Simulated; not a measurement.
One crystal and one scan (energy against volume) at two levels, PBE (plane waves to 420 eV, PAW, scalar-relativistic) and PBEsol (plane waves to 420 eV, PAW, scalar-relativistic), each from its own relaxed cell, both on a 6×11×7 k-mesh. The cell shown is that of PBE.

hypothetical SiC (space group Pnma)

```xyz
8
Lattice="5.8755 0.0000 0.0000 0.0000 3.1408 0.0000 0.0000 0.0000 5.1969" Properties=species:S:1:pos:R:3 pbc="T T T"
Si     3.8725     2.3556     4.7029
Si     4.9407     0.7852     2.1044
Si     2.0030     0.7852     0.4941
Si     0.9347     2.3556     3.0925
C      1.9189     2.3556     4.6472
C      1.0189     0.7852     2.0487
C      3.9566     0.7852     0.5497
C      4.8566     2.3556     3.1482
```

E(V) scan at fixed shape, V₀ the volume above. The atoms relax within the cell's symmetry.

Energies are smeared free energies. SiC was placed on a prototype of this space group and relaxed far from its starting cell; in this space group it isn't among the measured cells at hand, so it is a hypothetical phase, unless it forms under other conditions; the measured ambient cells at hand have space group No. 186 or 216. SiC was relaxed with its symmetry unable to fall. With the shape held, the modulus is that of even scaling; a crystal free to change shape is softer. Percentages come from the unrounded values. Both scans cover V/V₀ from 0.900 to 1.100.

Results of PBE:

```
Quantity                                                                     Result
---------------------------------------------------------------------------  ------
Lattice constant a (Å)                                                        5.875
Lattice constant b (Å)                                                        3.141
Lattice constant c (Å)                                                        5.197
Relaxed volume (Å³/atom)                                                      11.99
Band gap of the relaxed cell, no spin-orbit coupling (eV)                      2.54
Pressure at the smallest volume (GPa)                                          22.6
Energy cost of the largest compression (meV/atom)                              78.0
Energy cost of the largest expansion (meV/atom)                                56.1
Bulk modulus at fixed cell shape B₀ (third-order Birch-Murnaghan fit) (GPa)   175.4
Pressure derivative B₀′ (fit)                                                   3.9
Pressure for 5 % compression (fit) (GPa)                                        9.9
```

### Question
What does PBEsol give for the same quantities?

### Answer
```csv
quantity,PBEsol,PBE − PBEsol
Lattice constant a (Å),5.814,+0.061 (+1.1 %)
Lattice constant b (Å),3.125,+0.016 (+0.5 %)
Lattice constant c (Å),5.189,+0.008 (+0.2 %)
Relaxed volume (Å³/atom),11.79,+0.20 (+1.7 %)
"Band gap of the relaxed cell, no spin-orbit coupling (eV)",2.49,+0.05 (+2 %)
Pressure at the smallest volume (GPa),23.1,-0.5 (-2 %)
Energy cost of the largest compression (meV/atom),78.9,-0.9 (-1.2 %)
Energy cost of the largest expansion (meV/atom),57.3,-1.2 (-2.2 %)
Bulk modulus at fixed cell shape B₀ (third-order Birch-Murnaghan fit) (GPa),181.5,-6.1 (-3.4 %)
Pressure derivative B₀′ (fit),3.7,+0.2 (+5 %)
Pressure for 5 % compression (fit) (GPa),10.2,-0.3 (-3 %)
```

PBE gives the higher value for: lattice constant a; lattice constant b; relaxed volume; band gap of the relaxed cell, no spin-orbit coupling. PBE gives the lower value for: pressure at the smallest volume; energy cost of the largest expansion; bulk modulus at fixed cell shape B₀; pressure for 5 % compression. They agree on: lattice constant c (within 0.2 %); energy cost of the largest compression (within 1.5 %). Neither level is exact: the differences show how much the result hangs on the functional.

(A scan under strain: stresses follow from slopes of the energy per volume, elastic moduli from its curvatures.)
